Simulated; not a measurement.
A geometry of FeNi away from equilibrium: step 3 of the relaxation of a relaxed FeNi cell shaken by Gaussian noise of σ = 0.08 Å a coordinate. Computed with PBEsol (plane waves to 420 eV, PAW, scalar-relativistic). Γ-centred k-mesh 8×8×8 on the run's cell (coarser than for final values), Fermi–Dirac smearing 0.05 eV.

```yaml
crystal:
  lattice:
    - [-2.88401, 2.90810, 2.61619]
    - [2.88145, -2.90639, 2.61160]
    - [2.84957, 2.87195, -2.61435]
  atoms:
    - { symbol: Fe, position: [0.39948, 0.60528, 0.73535] }
    - { symbol: Fe, position: [0.87783, 0.64945, 0.26026] }
    - { symbol: Fe, position: [0.40699, 0.11701, 0.76334] }
    - { symbol: Fe, position: [0.36278, 0.63256, 0.23295] }
    - { symbol: Ni, position: [0.35500, 0.14009, 0.25313] }
    - { symbol: Ni, position: [0.89580, 0.08832, 0.74406] }
    - { symbol: Ni, position: [0.85203, 0.13922, 0.24879] }
    - { symbol: Ni, position: [0.90295, 0.59271, 0.75013] }
```
Spin-polarised start, with parallel moments on Fe.

Q: Give the Cartesian forces on all atoms (eV/Å).

A: 
```
atom     Fx     Fy     Fz
----  -----  -----  -----
Fe1   -0.06   0.07  -0.06
Fe2    0.08  -0.05  -0.05
Fe3   -0.14   0.11   0.06
Fe4    0.09  -0.07   0.03
Ni5    0.06  -0.17  -0.01
Ni6    0.00   0.16  -0.02
Ni7    0.10  -0.10   0.06
Ni8   -0.14   0.05  -0.01
```

Q: What is the pressure?

A: +0.4 GPa, compression positive.

Q: How far above the relaxed end point is this geometry?

A: 0.01 eV/atom; the path ends in Fdd2 (No. 43).

Spin state reached: ferromagnetic (net 1.61 μB/atom), from parallel starting moments; other spin orders were not run from this start.

The end of the path is a generated cell of FeNi: the first start was made by a random draw of sites in a space group, and the end was not matched to a known phase here, so it may be hypothetical.
